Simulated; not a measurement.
Phonons of hypothetical BiWN3 (space group R3c) at Γ.

hypothetical BiWN$_{3}$ (space group R3c)

```
CELL_PARAMETERS angstrom
      2.81371     1.62450     4.67717
     -2.81371     1.62450     4.67717
      0.00000    -3.24899     4.67717
ATOMIC_POSITIONS crystal
  W  0.73827 0.73827 0.73827
  W  0.23827 0.23827 0.23827
  Bi 0.50381 0.50381 0.50381
  Bi 0.00381 0.00381 0.00381
  N  0.40189 0.53212 0.95690
  N  0.95690 0.40189 0.53212
  N  0.53212 0.95690 0.40189
  N  0.03212 0.90189 0.45690
  N  0.45690 0.03212 0.90189
  N  0.90189 0.45690 0.03212
```

Method: PBEsol (plane waves to 420 eV, PAW, scalar-relativistic). DFPT wavenumbers on a 6×6×6 k mesh, in cm⁻¹; i marks imaginary ones, q is in fractions of the reciprocal vectors of the cell shown, and the three acoustic modes at Γ are left out. The non-analytic (LO-TO) term is not included, so polar modes at Γ have their transverse values. The crystal is an insulator at this level, with a gap of 1.14 eV. BiWN3 is run without spin polarisation. BiWN3 was placed on the given prototype; in this space group it isn't among the measured cells at hand, so it is a hypothetical phase, unless it forms under other conditions. BiWN3 was relaxed with its symmetry unable to fall. Spin-orbit coupling is left out, though Bi and W are heavy.

```csv
q,wavenumbers (cm⁻¹)
Γ,"49 (×2), 92 (×2), 93, 111, 158 (×2), 208 (×2), 215, 230 (×2), 240, 288, 343, 362 (×2), 427 (×2), 476, 608 (×2), 682 (×2), 724, 928"
```

Highest mode: 928 cm⁻¹ at Γ.
